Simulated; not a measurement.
input.yaml:

```yaml
crystal:
  lattice:
    - [1.7851662822, 1.0306662335, 5.8039587904]
    - [-1.7851662822, 1.0306662335, 5.8039587904]
    - [0.0, -2.0613324671, 5.8039587904]
  atoms:
    - { symbol: Gd, position: [0.5, 0.5, 0.5], spin: 7.53 }
    - { symbol: "N", position: [0.7500806765, 0.7500806765, 0.7500806765] }
    - { symbol: "N", position: [0.2499193235, 0.2499193235, 0.2499193235] }
    - { symbol: Th, position: [0.0, 0.0, 0.0] }
basis:
  ecutwfc: 420
  ecutrho_ratio: 4
kpoints:
  mp_grid: { grid: [12, 12, 12] }
hamiltonian:
  xc: pbesol
scf:
  occupations: { method: gaussian, width: 0.05 }
output:
  forces: true
  stress: true
  eigenvalues: true
  populations: true
magnetization:
  spin_polarized: true
relax:
  f_tol: 0.01
  max_steps: 40
  cell: { stress_tol: 0.1, fix: [volume] }
```

Launched as:
```sh
dft run input.yaml --threads 4 --pin off --max-ram 8192MiB --backend cpu --events-out ev --progress --plain --runs-dir out
```

The chain of runs began from a structure of the Materials Project database, expanded in volume; all values here are this work's own. Such entries can be computed or ordered models and not known phases.

Task: What will the run give?

Result: Energy lowered by 0.0 meV/atom, pressure -0.6 GPa, gap on the mesh zero (metallic), site spin moments Gd 6.85 μB (PBEsol, scalar-relativistic).

The output:

```
Gd: projections on atomic orbitals take those of the free atom [Kr 4d10] 4f7 5s2 5p6 5d1 6s2, of charge +0.00 (hamiltonian.pseudopotentials.projection_atoms); the dataset's partial waves leave at most 2.5e-4 of an orbital's norm unspanned inside its sphere
Pseudopotentials: kind: paw
Pseudopotential: Gd, paw, valence charge 18, recommended cutoff 420 eV (normal), Gd.paw
Pseudopotential: N, paw, valence charge 5, recommended cutoff 420 eV (normal), N.paw
Pseudopotential: Th, paw, valence charge 12, recommended cutoff 420 eV (normal), Th.paw
Crystal: 4 atoms, lattice volume = 64.073 Å³
Basis set: ecut = 420 eV, 1225 PW (Γ), FFT grids on a1−a3, a2−a3, a3, exchange–correlation on 48×48×90 points (8 copies of the dense FFT grid, shifted against one another)
Bands: 29, of which v1, the nominal top of the filled ones, is band 20 counted from 1 (19 counted from 0)
Symmetry: 12 space group operations
Space group: R-3m (ITA 166), of the structure as read, at distance tolerance 4.0e-5 Å
Magnetic group: BNS 166.97 (UNI 1327), of the structure as read, at distance tolerance 4.0e-5 Å
k-points: 189 of 1728
Initial density: superposition of atomic densities (chi_scale 0.1, normalization cell, long waves kept (reshape's long-wave potential 0.01 eV rms))
Starting moments: Σ|m| = 7.53 μB on 1 of 4 sites
Initial wavefunctions: pseudopotential atomic-orbital guess
Functional: x = pbesol(κ = 0.804, μ = 0.12346), c = pbesol(β = 0.046)
iter 1 solved again at ethr=2.63e-3 eV; its pass at ethr=3.10e-3 eV (dr2=1.05e0 eV) is discarded
```

SCF trace (energy estimate counted from the last row; the run made several SCF loops, for ionic steps, more bands or searches for a lower state, numbered loop.iteration):
| iteration | ΔE (eV) | density residual (eV) | M (μB) |
| --- | --- | --- | --- |
| 1.1 | 0.115 | 1.05e0 | 6.851 |
| 1.2 | 0.170 | 5.20e-1 | 6.858 |
| 1.3 | 0.031 | 3.24e-2 | 6.892 |
| 1.4 | 0.006 | 3.58e-2 | 6.925 |
| 1.5 | -3.0e-03 | 1.05e-2 | 6.947 |
| 1.6 | 7.3e-04 | 2.15e-4 | 6.959 |
| 1.7 | 7.1e-05 | 3.02e-5 | 6.957 |
| 1.8 | 2.1e-05 | 1.61e-6 | 6.956 |
| 1.9 | 2.1e-05 | 1.07e-7 | 6.956 |
| 1.10 | 2.1e-05 | 2.47e-9 | 6.956 |
| 2.1 | 4.6e-05 | 1.33e-5 | 6.957 |
| 2.2 | 3.9e-05 | 4.74e-6 | 6.957 |
| 2.3 | 3.8e-05 | 8.84e-7 | 6.957 |
| … | … | … | … |
| 4.1 | 0.000 | 2.54e-10 | 6.957 |
| 4.2 | 0.000 | 3.51e-10 | 6.957 |
| 4.3 | 0.000 | 6.11e-11 | 6.957 |
| 4.4 | 0.000 | 6.36e-12 | 6.957 |

```
SCF converged after 4 iterations
Magnetization: 6.9568 μB (23.4784 up, 16.5216 down)
Absolute magnetization: 7.1238 μB (∫|ρ↑−ρ↓|, with the PAW one-centre terms)
Per-site moments (μB) at R_I (Å): [(6.84638, 1.03983), (-0.03521, 1.03983), (-0.03521, 1.03983), (0.00278, 1.03983)]
Free energy (F): -23047.834193 eV
E sigma→0 (E₀):  -23047.833470 eV
Entropy (-TS):   -0.001445 eV (-0.361 meV/atom)
Fermi energy:    16.289135 eV
--- Forces (eV/Å), atoms counted from 1 ---
  atom   1  Gd     0.00000000     0.00000000     0.00000000
  atom   2  N      0.00000000     0.00000000     0.00087855
  atom   3  N      0.00000000     0.00000000    -0.00087855
  atom   4  Th     0.00000000     0.00000000     0.00000000
--- Stress (GPa, compression-positive) ---
       -0.604881       0.000000       0.000000
        0.000000      -0.604881       0.000000
        0.000000       0.000000      -0.573620
  P = ⅓ Tr σ = -0.5945 GPa (-5.945 kbar)
--- Relaxed structure (3 steps of the walk, 2 accepted, 1 SCFs on fresh bases) ---
  F+E_penalty+E_count = -23047.83419267 eV   max|allowed force component| = 8.785e-4 eV/Å   (the final SCF, on the basis selected at the relaxed cell)
  cell:  # Å, volume = 64.0726 Å³
    - [1.78526, 1.03072, 5.80333]
    - [-1.78526, 1.03072, 5.80333]
    - [0.00000, -2.06144, 5.80333]
  atoms:
    - { symbol: Gd, position: [0.50000, 0.50000, 0.50000] }
    - { symbol: N, position: [0.75000, 0.75000, 0.75000] }
    - { symbol: N, position: [0.25000, 0.25000, 0.25000] }
    - { symbol: Th, position: [0.00000, 0.00000, 0.00000] }
--- Löwdin populations: 4 sites ---
  site symbol       q [e]    m [muB]
     0     Gd     17.4106     7.0224
     1      N      5.5461    -0.0363
     2      N      5.5461    -0.0363
     3     Th     11.4205     0.0067
```

Cost: 35 s on 4 threads of Intel(R) Xeon(R) Platinum 8375C CPU @ 2.90GHz (Ice Lake), on a shared host, peak memory 0.92 GiB.

Without a U the 4f levels of Gd lie too near the Fermi level, so their share of the states there, and what hangs on it, is overstated. These numbers lack spin–orbit coupling. Site moments are of spin, integrated over atomic spheres. Only parallel moments were tried, so the real magnetic order may be another.
